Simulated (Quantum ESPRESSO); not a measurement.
Band energies of GaAlP₂

```
CELL_PARAMETERS angstrom
      3.86073     0.00000     0.00000
      0.00000     3.86073     0.00000
      0.00000     0.00000     5.44669
ATOMIC_POSITIONS crystal
  Al 0.50000 0.50000 0.50000
  P  0.00000 0.50000 0.24987
  P  0.50000 0.00000 0.75013
  Ga 0.00000 0.00000 0.00000
```

norm-conserving PBE (Quantum ESPRESSO, 80 Ry, without SOC); path ΓXMΓZRAZ,XR,MA; energies in eV from the valence-band maximum.

```csv
k (1/Å),point,band 9,band 10,band 11,band 12,band 13,band 14,band 15,band 16
0.00,Γ,-2.40,-2.40,-0.04,0.00,0.00,1.67,1.86,2.84
0.23,,-3.08,-2.26,-1.15,-0.44,-0.06,1.95,2.93,3.54
0.58,,-3.75,-3.56,-2.04,-1.62,-0.49,2.76,3.80,5.02
0.81,X,-4.47,-3.12,-3.08,-1.04,-1.02,3.38,3.55,5.81
0.93,,-4.48,-3.09,-3.05,-1.23,-1.23,3.67,3.82,5.08
1.28,,-4.88,-2.71,-2.67,-2.38,-2.29,2.48,2.66,3.06
1.63,M,-5.48,-2.41,-2.38,-2.38,-2.35,1.62,1.62,1.68
1.94,,-4.73,-2.96,-2.84,-2.10,-2.10,1.83,2.63,2.89
2.26,,-3.35,-3.10,-2.86,-1.32,-1.31,2.67,4.00,4.35
2.57,,-2.71,-2.64,-0.80,-0.34,-0.32,2.26,2.56,3.55
2.78,Γ,-2.40,-2.40,-0.04,0.00,0.00,1.67,1.86,2.84
3.12,,-2.06,-2.06,-1.66,-0.73,-0.73,1.86,2.86,3.35
3.35,Z,-2.88,-1.61,-1.61,-1.35,-1.35,2.30,2.68,3.92
3.46,,-3.02,-1.62,-1.60,-1.41,-1.34,2.44,2.84,3.99
3.76,,-4.48,-1.47,-1.37,-1.34,-1.13,2.77,3.40,4.63
4.07,,-5.69,-1.03,-1.01,-0.92,-0.92,1.86,2.84,4.58
4.17,R,-5.79,-0.98,-0.97,-0.90,-0.88,1.76,2.75,4.58
4.37,,-5.68,-1.78,-1.67,-1.15,-1.08,2.55,3.40,4.34
4.68,,-5.28,-3.41,-3.20,-2.10,-2.07,3.76,4.19,4.53
4.98,A,-5.16,-3.47,-3.26,-3.11,-3.11,4.50,4.50,5.14
5.17,,-5.12,-3.64,-3.53,-2.52,-2.48,3.97,4.22,5.37
5.46,,-4.78,-3.36,-3.32,-1.29,-1.23,3.21,3.60,5.75
5.75,,-3.95,-2.57,-2.40,-1.00,-0.88,3.54,4.42,4.56
6.04,,-3.00,-1.70,-1.53,-1.44,-1.30,2.44,2.83,3.98
6.13,Z,-2.88,-1.61,-1.61,-1.35,-1.35,2.30,2.68,3.92
6.13,X,-4.47,-3.12,-3.08,-1.04,-1.02,3.38,3.55,5.81
6.23,,-4.63,-2.92,-2.91,-1.03,-1.01,3.33,3.55,5.41
6.52,,-5.56,-1.49,-1.47,-0.99,-0.93,2.34,3.16,4.56
6.71,R,-5.79,-0.98,-0.97,-0.90,-0.88,1.76,2.75,4.58
6.71,M,-5.48,-2.41,-2.38,-2.38,-2.35,1.62,1.62,1.68
7.00,,-5.34,-2.98,-2.81,-2.79,-2.79,2.72,2.72,2.91
7.29,A,-5.16,-3.47,-3.26,-3.11,-3.11,4.50,4.50,5.14
```

The PBE gap is indirect, 1.60 eV, from Γ to 9 % of the way from M to Γ; the smallest direct gap is 1.67 eV. Another conduction extremum on the path lies within 0.02 eV, too close to call.

Spin-orbit splittings are left out.

Geometry relaxed with PBEsol.

The structure is a Materials Project entry; no match was found in the copy of COD used, and its stability was not checked.
